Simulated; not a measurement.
## Bi2Te3: structures and their energies

3 relaxations of Bi2Te3 ended in 3 distinct structures. These are PBEsol-D3(BJ) (plane waves to 420 eV, PAW, scalar-relativistic) values and carry that method's errors.

```tsv
#	space group	Pearson	type	E − E(lowest) (eV/atom)	V (Å³/atom)	gap (eV, no SOC)	runs ending here
1	R-3m	hR5	–	0.000	31.84	0.18	1
2	P-3m1	hP5	–	0.023	32.47	0.32	1
3	R-3m	hR5	–	0.067	34.80	0.59	1
```

R-3m, hR5 is the lowest of the structures calculated here.

Space group R-3m, hexagonal axes (No. 166); a = b = 4.3152 Å, c = 29.6191 Å, α = β = 90.00°, γ = 120.00°

| atom | site | symmetry | x | y | z |
|---|---|---|---|---|---|
| Bi | 6c | 3m | 0.0000 | 0.0000 | 0.4007 |
| Te | 3a | -3m | 0.0000 | 0.0000 | 0.0000 |
| Te | 6c | 3m | 0.0000 | 0.0000 | 0.2074 |
(The calculation used a cell of 5 atoms; values per cell refer to that cell.)

Each run could gain symmetry but not lose that of its start, so entries can be saddle points. Row 1 is the known tetradymite structure of Bi2Te3. Rows 2 and 3 are hypothetical restackings of its five-atom layers; in row 3 the Te atoms of facing layers sit directly atop one another. Energies are at zero temperature and pressure, without zero-point motion. No spin polarisation in the result. Spin-orbit coupling is missing; with elements this heavy it can move band edges by tenths of an eV or more.
